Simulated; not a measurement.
Relaxed-ion elastic tensor of TiO$_{2}$ in space group Pbcn (No. 60; Ti on 4c, O on 8d) in GPa (Voigt order), PBEsol (plane waves, PAW); density 4.36 g/cm³, 10.14 Å³ per atom.

```
 330   174   180   0.0   0.0   0.0
 174   312   147   0.0   0.0   0.0
 180   147   375   0.0   0.0   0.0
 0.0   0.0   0.0  86.0   0.0   0.0
 0.0   0.0   0.0   0.0   121   0.0
 0.0   0.0   0.0   0.0   0.0  69.9
```

Q: Is the crystal mechanically stable?

A: Yes: the smallest eigenvalue of C is 69.9 GPa.

Q: Work out the Voigt, Reuss and Hill averages.

A: K_V = 224, K_R = 223, K_H = 224; G_V = 89.9, G_R = 86.0, G_H = 87.9 GPa.

Q: Give Young's modulus, Poisson's ratio, Pugh's ratio and the universal anisotropy index.

A: E = 9KG/(3K + G) = 233 GPa; ν = 0.33; K/G = 2.54 (ductile by the Pugh limit of 1.75); A_U = 5G_V/G_R + K_V/K_R − 6 = 0.23.

Q: Estimate the sound speeds and the Debye temperature.

A: v_l = √((K + 4G/3)/ρ) = 8840 m/s, v_t = √(G/ρ) = 4490 m/s, mean 5030 m/s; Θ = (h/k)(3n/4πV)^(1/3) v_m = 692 K.

Q: Solve the Christoffel equation for the three sound speeds along x, y, z.

A: Eigenvalues of C_ijkl n_j n_l equal ρv². In km/s, slowest first: x 4.00, 5.27, 8.70; y 4.00, 4.44, 8.47; z 4.44, 5.27, 9.28.

Q: How much does each axis shrink under pressure?

A: Linear compressibilities β_i = Σ_j S_ij (j = 1 to 3): x 1.4, y 1.8, z 1.3 per TPa.

This is a known high-pressure phase of the composition, computed here at zero pressure and temperature. The cell was relaxed with PBEsol under the symmetry of its start; whether a distortion lowers the energy is not shown. No spin polarisation was allowed.

Potentials: the earlier of the program's two PAW sets. The files were generated under PBE; for other functionals the program regenerates the frozen cores, and for LDA and PBEsol the local potential too.
